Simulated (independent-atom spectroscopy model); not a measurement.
# X-ray reflectivity of InP / Ta / Al₂O₃

Model calculation of the specular X-ray reflectivity by Parratt recursion with Névot-Croce roughness and Henke factors; no beam divergence or background; θ is the grazing angle of incidence, not 2θ. Photon energy 8047.8 eV; layers from the top.

```csv
layer,density (g/cm³),thickness (nm),roughness of its top (nm)
InP,4.72,2.08,0.6
Ta,16.32,24.5,0.47
Al₂O₃,3.95,substrate,0.18
```

```csv
θ (°),log₁₀ R
0.09,-0.01
0.13,-0.02
0.17,-0.03
0.21,-0.04
0.25,-0.05
0.29,-0.06
0.33,-0.07
0.37,-0.09
0.41,-0.11
0.45,-0.16
0.49,-0.27
0.53,-0.74
0.57,-0.86
0.61,-1.63
0.65,-1.39
0.69,-1.53
0.73,-2.73
0.77,-1.96
0.81,-1.90
0.85,-2.65
0.89,-3.06
0.93,-2.33
0.97,-2.43
1.01,-3.27
1.05,-3.37
1.09,-2.72
1.13,-2.74
1.17,-3.31
1.21,-3.94
1.25,-3.05
1.29,-2.92
1.33,-3.31
1.37,-4.64
1.41,-3.36
1.45,-3.09
1.49,-3.34
1.53,-4.63
1.57,-3.70
1.61,-3.28
1.65,-3.41
1.69,-4.30
1.73,-4.13
1.77,-3.50
1.81,-3.52
1.85,-4.13
1.89,-4.71
1.93,-3.77
1.97,-3.67
2.01,-4.07
2.05,-5.19
2.09,-4.10
2.13,-3.86
2.17,-4.09
2.21,-4.94
2.25,-4.49
2.29,-4.09
2.33,-4.17
2.37,-4.70
2.41,-4.86
2.45,-4.36
```

The reflectivity stays below one half from 0.53° on. Away from its ends the grid shows 12 minima deeper than 0.02 in log₁₀ R, and log₁₀ R is -4.4 at 2.45°.
